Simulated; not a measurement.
The relaxed structure here is a generated cell of NbP: the first start was made by placing the elements on the sites of a structure type, and the end was not matched to a known phase here, so it may be hypothetical.

One stationary structure of NbP. Space group Cmcm (No. 63). Computed with PBEsol (plane waves to 420 eV, PAW, scalar-relativistic).

```cif
data_Nb2P2
_chemical_formula_sum 'P2 Nb2'
_space_group_name_H-M_alt 'P 1'
_space_group_IT_number 1
_cell_length_a 4.69960
_cell_length_b 4.69960
_cell_length_c 4.27032
_cell_angle_alpha 90.000
_cell_angle_beta 90.000
_cell_angle_gamma 140.742
loop_
_space_group_symop_operation_xyz
  'x, y, z'
loop_
_atom_site_label
_atom_site_type_symbol
_atom_site_fract_x
_atom_site_fract_y
_atom_site_fract_z
_atom_site_occupancy
P1 P 0.59141 0.40859 0.25000 1
P2 P 0.40859 0.59141 0.75000 1
Nb1 Nb 0.87135 0.12865 0.25000 1
Nb2 Nb 0.12865 0.87135 0.75000 1
```

* **Volume per atom**: 14.92 Å³
* **Band gap**: zero (metallic)
* **Density of states at the Fermi level**: about 0.58 states/eV/atom (0.05 eV Fermi–Dirac broadening, 16×16×11 k-mesh)
* **Shortest distances**: Nb–P 2.48 Å; P–P 2.68 Å; Nb–Nb 3.12 Å
* **k-mesh**: 16×16×11

Band energies at high-symmetry points (eV from the Fermi level; labels of this space group; no spin-orbit coupling), from −5 eV up to 1.0 eV:

```
point                                            energies
-----  --------------------------------------------------
Γ      -4.73 -4.06 -2.48 -2.43 -1.86 -1.14 0.03 0.41 0.78
Y                -4.98 -3.16 -2.54 -1.79 -1.40 -0.38 0.98
C0                    -4.27 -3.67 -2.48 -1.15 -0.59 -0.05
Σ0                    -4.27 -3.67 -2.48 -1.15 -0.59 -0.05
Z                     -3.32 -3.32 -2.89 -2.89 -1.31 -1.31
A0          -4.60 -4.60 -2.79 -2.79 -0.30 -0.30 0.88 0.88
E0          -4.60 -4.60 -2.79 -2.79 -0.30 -0.30 0.88 0.88
T           -2.97 -2.97 -1.98 -1.98 -1.62 -1.62 0.52 0.52
```

No spin polarisation in the result.

The run could not lose the symmetry of its start; a randomly shaken copy of 8 atoms returns to this structure.
